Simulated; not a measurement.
## How far is this Ho₂C from the hull?

Theory: DFT PBE, scalar-relativistic, plane waves, PAW, and for the lanthanide a 4f-in-core norm-conserving potential. Settings: cutoff 690 eV, Γ-centred meshes spaced at most about 0.3 Å⁻¹, and about 0.25 Å⁻¹ or finer for metals (2π included), Gaussian smearing. No spin polarisation.

Formation energies are uncorrected and refer to the elements' standard structures at the same level.

All energies are static (0 K, no zero-point motion). The reference form of C is held partly by dispersion forces, which this level lacks.

The competitors are the elements and 5 reference phases of this chemical system (from databases or known types: Ho2C, Ho3C4, Ho4C5, Ho4C7, HoC2), relaxed at the same level; other known phases may be missing.

The candidate was reached from: Ti2N type (P4_2/mnm).

Space group P4_2/mnm (No. 136). a = 5.982 Å, b = 5.982 Å, c = 3.562 Å, α = 90.00°, β = 90.00°, γ = 90.00°
| atom | site | symmetry | x | y | z |
| --- | --- | --- | --- | --- | --- |
| Ho | 4f | m.2m | 0.7980 | 0.2020 | 0.5000 |
| C | 2a | m.mm | 0.5000 | 0.5000 | 0.5000 |

Question: Where does it stand against these competitors?

Answer: Not the lowest form: another structure of the same formula lies lower. Its formation energy is -0.207 eV/atom. The lowest competing phase at this composition is this:

| phase | space group | source | share of atoms | ΔE_f (eV/atom) |
| --- | --- | --- | --- | --- |
| Ho2C | R-3m (No. 166) | Materials Project | 1.0000 | -0.308 |

The candidate lies 101 meV/atom above this phase (102 meV/atom from unrounded values). The candidate matches no cell in the subsets of the Crystallography Open Database and the Materials Project at hand. It is metastable at best. It has the anti-rutile type.

The lanthanide is trivalent by construction, without f bands, f moments or other valences. The reference runs of the other elements, and any phases without the lanthanide, used 420 eV, which shifts energies against them by under 10 meV/atom. The lanthanide's reference is the lowest of its hcp, dhcp and fcc cells.
